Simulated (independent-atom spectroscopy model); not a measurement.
Model calculation of the refractive index n = 1 − δ + i β from Henke atomic scattering factors, independent atoms; the tables cover 30 eV to 30 keV.

The intended calculation: HoSi, density 7.585 g/cm³, photon energy 17479.3 eV.

Problem. This was typed. What does the program do?

```yaml
formula: HoSi
density: 7585   # g/cm3
photon_energy: 17479.3   # eV
```

Solution. It runs and returns δ = 4.329e-03, β = 2.703e-04. The density was typed in kg/m³, 1000 times too large, and δ and β scale with it. The sound input gives δ = 4.329e-06 and β = 2.703e-07.
